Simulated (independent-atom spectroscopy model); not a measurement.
## Data sheet for Sr₂MgMoO₆ from an independent-atom model

Density 5.289 g/cm³ (from a cell in the Crystallography Open Database); formula mass 392 g/mol; mass fractions Sr 44.8 %, Mg 6.2 %, Mo 24.5 %, O 24.5 %.

**Electron-excited X-ray lines.** Simulated for a thin foil from relativistic binary-encounter-Bethe cross sections with tabulated yields, Coster-Kronig feeding and branching; no absorption or detector response. Only a fixed set of main lines is modelled (Kα, Kβ; from Sc Lℓ, Lη, Lα, Lβ1-4,6,15, Lγ1-3; from Gd Mα and Mβ, which are rough), and Siegbahn partners within 80 eV are merged at their weighted mean. Lines under 0.5 % are left out.

Conditions: 60 keV beam, spectrum up to 40 keV.

| energy (keV) | assignment | relative intensity |
| --- | --- | --- |
| 0.525 | O Kα1,2 | 100.0 |
| 1.254 | Mg Kα1,2 | 23.8 |
| 1.582 | Sr Lℓ | 2.5 |
| 1.649 | Sr Lη | 0.92 |
| 1.806 | Sr Lα1,2 | 62.5 |
| 1.872 | Sr Lβ1 | 26.8 |
| 1.943 | Sr Lβ3,4 | 3.7 |
| 2.016 | Mo Lℓ | 1.2 |
| 2.293 | Mo Lα1,2 | 31.7 |
| 2.395 | Mo Lβ1 | 11.4 |
| 2.467 | Mo Lβ3,4 | 2.5 |
| 2.518 | Mo Lβ2,15 | 1.1 |
| 14.142 | Sr Kα1,2 | 22.8 |
| 15.832 | Sr Kβ1,3 | 3.6 |
| 17.374 | Mo Kα2 | 2.7 |
| 17.479 | Mo Kα1 | 5.2 |
| 19.601 | Mo Kβ1,3 | 1.3 |

**Photoelectron survey.** Simulated without chemical shifts from Dirac-Slater cross sections, dipole angular factors and TPP-2M paths; analyser transmission is flat. The TPP-2M gap parameter is set to 0, which shortens the paths if the solid is an insulator. Listed are full shells bound by more than 14 eV, with kinetic energy above 150 eV and area above 1 % of the strongest (a doublet is listed only if both partners pass the cuts on binding and kinetic energy, and then whole if its stronger partner passes 1 %); Auger lines and the 2s levels of N, O and F are left out, and shallow levels are bands in real solids.

Conditions: photon energy 1486.7 eV, 54.7° between source and analyser.

Peaks as binding energy (eV) (assignment, relative intensity): 20.1 (Sr 4p3/2, 8.1), 21.6 (Sr 4p1/2, 4.2), 35.5 (Mo 4p3/2, 6.8), 37.6 (Mo 4p1/2, 3.5), 38.9 (Sr 4s, 4.6), 49.3 (Mg 2p, 2.6), 63.2 (Mo 4s, 3.4), 88.6 (Mg 2s, 4.4), 134.2 (Sr 3d5/2, 44.2), 136.0 (Sr 3d3/2, 30.4), 227.9 (Mo 3d5/2, 39.2), 231.1 (Mo 3d3/2, 26.9), 270.0 (Sr 3p3/2, 60.3), 280.3 (Sr 3p1/2, 30.9), 358.7 (Sr 3s, 24.6), 394.0 (Mo 3p3/2, 38.0), 411.6 (Mo 3p1/2, 19.2), 506.3 (Mo 3s, 14.0), 532.0 (O 1s, 100.0), 1303.0 (Mg 1s, 22.3).

**Photon attenuation.** Mixture-rule values, computed from tabulated elemental coefficients (Elam et al. 2002): photoabsorption, coherent and incoherent scattering.

```
hν (keV)  μ/ρ (cm²/g)  half-value layer (mm)  photo (%)  coherent (%)  incoherent (%)
      10        51.86                 0.0253       96.8           3.0             0.2
      50        4.173                  0.314       92.8           4.0             3.2
     150       0.2960                   4.43       52.4           8.2            39.4
     188       0.2057                   6.37       38.7           7.7            53.6
     200       0.1889                   6.94       35.1           7.5            57.4
     356       0.1072                   12.2       11.9           4.4            83.7
     430      0.09444                   13.9        8.1           3.4            88.5
     511      0.08518                   15.4        5.7           2.7            91.5
   661.7      0.07385                   17.7        3.5           1.9            94.6
```

**Core-loss edges.** Calculated core-loss signals from Born partial cross sections, each subshell integrated from its own tabulated edge; fine structure, white lines and giant resonances are missing. Listed are K, p, d and f edges from 35 to 3200 eV; where a pair is split by more than 0.35 of the window only the lower edge is given, and overlap of windows is ignored.

Conditions: 200 keV beam, collection semi-angle 10 mrad, window 100 eV.

```csv
edge (eV),assignment,relative intensity,cross section (b)
36,"Mo N2,3",60.7,110000
49,"Mg L2,3",100.0,182000
134,"Sr M4,5",58.4,53100
228,"Mo M4,5",13.9,25200
270,"Sr M2,3",5.4,4920
394,"Mo M2,3",1.5,2790
532,O K,4.4,1320
1303,Mg K,0.081,148
1940,Sr L3,0.11,102
2520,Mo L3,0.024,43.6
```
